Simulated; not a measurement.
**InP, first-principles data**

InP:
```yaml
crystal:
  lattice:
    - [4.15257, 0.00000, 0.00000]
    - [-2.07628, 3.59623, 0.00000]
    - [0.00000, 0.00000, 13.59703]
  atoms:
    - { symbol: In, position: [0.66667, 0.33333, 0.00000] }
    - { symbol: P, position: [0.66667, 0.33333, 0.18771] }
    - { symbol: In, position: [0.00000, 0.00000, 0.25012] }
    - { symbol: P, position: [0.00000, 0.00000, 0.43717] }
    - { symbol: In, position: [0.33333, 0.66667, 0.50000] }
    - { symbol: P, position: [0.33333, 0.66667, 0.68771] }
    - { symbol: In, position: [0.00000, 0.00000, 0.75012] }
    - { symbol: P, position: [0.00000, 0.00000, 0.93717] }
```

Space group P6_3mc (No. 186); conventional cell a = b = 4.153 Å, c = 13.597 Å, α = β = 90.00°, γ = 120.00°.

Method: DFT-PBEsol with PAW potentials. Geometry: relaxed at this level of theory. Other levels are named where they apply.

Cell and energy:

```json
{
 "volume_per_atom": "25.38 Å³",
 "density": "4.77 g/cm³",
 "Formation energy from the elements (no fitted shifts)": "-0.21 eV/atom"
}
```

Electronic structure:

```json
{
  "band_gap": "0.60 eV (direct)",
  "valence_band_maximum": "at Γ",
  "conduction_band_minimum": "at Γ",
  "electron_effective_mass": "0.049 mₑ (isotropic)",
  "Electron effective mass with spin–orbit coupling": "0.049 mₑ (isotropic)",
  "Hole effective mass, band 1 of 2 at the edge": "1.1 along x, 0.99 along z (mₑ)",
  "Hole effective mass, band 2 of 2 at the edge": "0.048 along x, 0.99 along z (mₑ)",
  "Hole effective mass with spin–orbit coupling": "0.092, 0.092, 1.0 mₑ (principal values)",
  "HSE06 gap on the PBEsol cell": "1.48 eV",
  "Gap with spin–orbit coupling": "0.57 eV"
}
```

Mechanics:

```json
{
  "Bulk modulus (Birch–Murnaghan fit)": "66.6 GPa",
  "Pressure derivative B′": "4.6",
  "Elastic constants (relaxed ions, GPa)": "C11 = 113, C12 = 49.0, C13 = 37.3, C33 = 127, C44 = 27.2",
  "mechanical_stability": "stable (all eigenvalues of C positive)",
  "hill_bulk_and_shear_moduli": "66.7 and 32.1 GPa",
  "Young's modulus": "82.9 GPa",
  "Poisson's ratio": "0.29",
  "debye_temperature_from_the_elastic_constants": "293 K",
  "Piezoelectric stress constants (proper, relaxed ions, C/m²)": "e31 = e32 = -0.04"
}
```

Dielectric response:

```json
{
 "Electronic dielectric constant ε∞ (DFPT)": "11.2 (xx = yy), 11.2 (zz)",
 "Born charges (a third of the trace)": "In +2.47 to +2.48, P -2.48 to -2.47 e"
}
```

The start of the workflow was typed in or built on a structure type; the Crystallography Open Database copy checked does not list it. It is not the phase usual at ambient conditions (space group No. 216). Symmetry was held in the PBEsol relaxation; its stability against distortions is not shown here. Signs of piezoelectric constants follow the polarity of the cell as given. The references are the lowest solids computed at this level, not always the standard phases. Scalar-relativistic: spin–orbit coupling is off unless named, which matters more the heavier the elements.

Potentials: the earlier of the program's two PAW sets. The files were generated under PBE; for other functionals the program regenerates the frozen cores, and for LDA and PBEsol the local potential too.
